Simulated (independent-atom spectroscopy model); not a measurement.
# X-ray reflectivity of PbS / Cu / TiN / GaP / SrTiO₃

Simulated: specular X-ray reflectivity by Parratt recursion with Névot-Croce roughness and Henke factors; no beam divergence or background; θ is the grazing angle of incidence, not 2θ. Photon energy 6930.3 eV; layers from the top.

```tsv
layer	density (g/cm³)	thickness (nm)	roughness of its top (nm)
PbS	7.23	7.9	0.6
Cu	8.35	3.33	0.18
TiN	5.14	2.41	0.8
GaP	3.61	52.4	0.72
SrTiO₃	5.12	substrate	0.53
```

```csv
θ (°),log₁₀ R
0.07,-0.02
0.09,-0.02
0.11,-0.03
0.13,-0.04
0.15,-0.04
0.17,-0.05
0.19,-0.06
0.21,-0.07
0.23,-0.07
0.25,-0.08
0.27,-0.10
0.29,-0.11
0.31,-0.14
0.33,-0.16
0.35,-0.18
0.37,-0.27
0.39,-0.28
0.41,-0.37
0.43,-0.51
0.45,-0.57
0.47,-0.78
0.49,-1.09
0.51,-1.22
0.53,-1.68
0.55,-2.61
0.57,-2.25
0.59,-2.55
0.61,-1.94
0.63,-1.66
0.65,-1.74
0.67,-1.73
0.69,-1.56
0.71,-1.59
0.73,-1.77
0.75,-1.78
0.77,-1.74
0.79,-1.89
0.81,-2.15
0.83,-2.17
0.85,-2.20
0.87,-2.52
0.89,-2.91
0.91,-2.82
0.93,-2.96
0.95,-3.75
0.97,-3.49
0.99,-3.24
1.01,-3.66
1.03,-3.54
1.05,-3.10
```

The reflectivity stays below one half from 0.41° on. Away from its ends the grid shows 7 minima deeper than 0.02 in log₁₀ R, and log₁₀ R is -3.1 at 1.05°. Above the critical angle this step would barely resolve the fastest fringes.
